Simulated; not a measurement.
A geometry of ZnCu away from equilibrium: step 13 of the relaxation of a generated cell, ZnCu built in the AFLOW prototype AB_oP4_59_a_b (as in CuTe). All values below come from PBE (plane waves to 420 eV, PAW, scalar-relativistic). Γ-centred k-mesh 12×10×6 on the run's cell (coarser than for final values), Fermi–Dirac smearing 0.05 eV.

```xyz
4
Lattice="2.7270 0.0000 0.0000 0.0000 4.1182 0.0000 0.0000 0.0000 4.5680" Properties=species:S:1:pos:R:3:forces:R:3 pbc="T T T" free_energy=-19888.608 pressure_GPa=3.0
Zn     0.0000     0.0000     0.4178    0.0000    0.0000   -0.0044
Zn     1.3635     2.0591     4.1502    0.0000    0.0000    0.0044
Cu     0.0000     2.0591     1.9137    0.0000    0.0000   -0.0008
Cu     1.3635     0.0000     2.6542    0.0000    0.0000    0.0008
```

Positions in Å, forces in eV/Å, free energy of the cell in eV (comparable only within this code, potentials and settings). Largest force: all forces are below 0.005 eV/Å; the geometry lies 0.02 eV/atom above the end of its relaxation.

No spin polarisation in the result.

The run could not lose the symmetry of its start; a randomly shaken copy of 8 atoms returns to this structure.

The end of the path is a generated cell of ZnCu: the first start was made by placing the elements on the sites of a structure type, and the end was not matched to a known phase here, so it may be hypothetical. Known forms of ZnCu include space group No. 221.
